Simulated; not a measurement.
A starting guess for Al$_{3}$SiCN$_{3}$:

```
CELL_PARAMETERS angstrom
      3.10300     0.00000     0.00000
     -1.55150     2.68728     0.00000
      0.00000     0.00000     9.99673
ATOMIC_POSITIONS crystal
  Al 0.66667 0.33333 0.00000
  N  0.66667 0.33333 0.18965
  Al 0.00000 0.00000 0.24954
  N  0.00000 0.00000 0.43919
  Al 0.66667 0.33333 0.49908
  N  0.66667 0.33333 0.68873
  Si 0.00000 0.00000 0.74863
  C  0.00000 0.00000 0.93967
```

Question: What pressure and largest force component does the unnamed program at the PBEsol level (PAW) find here?

Answer: 3.2 GPa and 4.53 eV/Å.

Question: Cell and atoms are relaxed under the start's symmetry. What changes?

Answer: The volume grows by 1.4 % and the energy changes by -82 meV/atom; space group P3m1. Structure at the end of this first relaxation, on a coarse k-mesh:
```
CELL_PARAMETERS angstrom
      3.12632     0.00000     0.00000
     -1.56316     2.70747     0.00000
      0.00000     0.00000     9.98640
ATOMIC_POSITIONS crystal
  Al 0.66667 0.33333 0.99942
  N  0.66667 0.33333 0.19504
  Al 0.00000 0.00000 0.24534
  N  0.00000 0.00000 0.44049
  Al 0.66667 0.33333 0.49045
  N  0.66667 0.33333 0.68753
  Si 0.00000 0.00000 0.76159
  C  0.00000 0.00000 0.93465
```

The start of the workflow was typed in or built on a structure type; neither database checked (COD, Materials Project) lists it. Whether it is the stable phase at ambient conditions was not checked. The cell was relaxed with PBEsol under the symmetry of its start; whether a distortion lowers the energy is not shown.

Potentials: the earlier of the program's two PAW sets. The files were generated under PBE; for other functionals the program regenerates the frozen cores, and for LDA and PBEsol the local potential too.
